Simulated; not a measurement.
Each is relaxed and computed with r²SCAN (plane waves, PAW). Which is the only metal?
A) TiSi2, Cmcm (Ti on 4c, Si on 4c, Si on 4c)
B) TiO2, Pbcn (Ti on 4c, O on 8d)
C) SiO2, Pbcn (Si on 4c, O on 8d)
D) BaTiO3, P4mm (Ba on 1b, Ti on 1a, O on 2c, O on 1a)

A, TiSi2, Cmcm (Ti on 4c, Si on 4c, Si on 4c). TiSi2: metal; TiO2: gap 3.05 eV (indirect); SiO2: gap 6.77 eV (direct); BaTiO3: gap 2.23 eV (indirect). Not the usual ambient phase: TiSi2, Cmcm (the metastable C49 form; the stable one is C54, Fddd); TiO2, Pbcn (Ti on 4c, O on 8d); SiO2, Pbcn (Si on 4c, O on 8d). Unstable at this level: BaTiO3, P4mm (Ba on 1b, Ti on 1a, O on 2c, O on 1a). All cells were relaxed under the symmetry of their starts (and spin orders); stability against distortions was not tested throughout. Rows with no word on spin ran without spin polarisation. Spin–orbit coupling is left out wherever it is not named.

Potentials: the earlier of the program's two PAW sets. The files were generated under PBE; for other functionals the program regenerates the frozen cores, and for LDA and PBEsol the local potential too.
